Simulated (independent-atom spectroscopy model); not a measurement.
# Ion backscattering of PrAs₂Au

Material: PrAs₂Au, density 9.028 g/cm³ (from a DFT-relaxed cell). Simulated ion backscattering from a thin film (Rutherford cross sections with L'Ecuyer screening, mean atomic weights, no energy loss or resonances); ideal resolution, and atoms about as light as the ion give no peak.

Conditions: 2 MeV ⁴He ions, scattering angle 170°.

| energy (keV) | assignment | relative intensity | kinematic factor | cross section (b/sr) |
| --- | --- | --- | --- | --- |
| 1617 | As | 35.1 | 0.8087 | 1.42 |
| 1787 | Pr | 56.0 | 0.8933 | 4.52 |
| 1845 | Au | 100.0 | 0.9225 | 8.07 |
